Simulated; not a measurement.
# GdAg with scf.convergence.dr2_threshold, crystal.symmetry changed

All numbers are calculated (PBE, collinear spin, no spin-orbit coupling; PAW set soft_2, 420 eV, k-mesh 8×8×8), not measured. These are the settings of the reference run.

Cell:

```yaml
crystal:
  lattice:
    - [3.68323, 0.00000, 0.00000]
    - [0.00000, 3.68323, 0.00000]
    - [0.00000, 0.00000, 3.68323]
  atoms:
    - { symbol: Gd, position: [0.00000, 0.00000, 0.00000] }
    - { symbol: Ag, position: [0.50000, 0.50000, 0.50000] }
```

The reference run of this cell is solved again as a single point with these keys changed:

| key | reference run | changed run |
| --- | --- | --- |
| scf.convergence.dr2_threshold | not typed | 1e-05 |
| crystal.symmetry | not typed | {detect: false} |

**Question.** Does this change matter?

**Answer.** 

```
                                    quantity  reference run  changed run
energy, changed less reference (meV an atom)              0          0.0
                              pressure (GPa)            0.0          0.0
                        largest force (eV/Å)           0.00         0.00
                        gap on the mesh (eV)           0.00         0.00
                     moment of the cell (μB)           7.15         7.15
```

It took 15 iterations.

Caveats: the reference run: Gd without a U keeps its half-filled shell, but its 4f levels lie too near the Fermi level; the reference run: open f or d shells may hold a state above the lowest; a single point, atoms not relaxed again.

Time and hardware: of two timed runs behind this (inputs of 2 atoms), the shorter took 1.5 s of wall time and the longer 5.1 s, on 8 threads of AMD EPYC 9R45 (Zen 5). For example: PBE cell relaxation, 1.5 s. Launch command: `dft run input.yaml --threads 8 --pin off --max-ram 14336MiB --backend cpu --events-out ev --progress --plain --runs-dir out`. The hosts were shared with other jobs. The program was a development build.
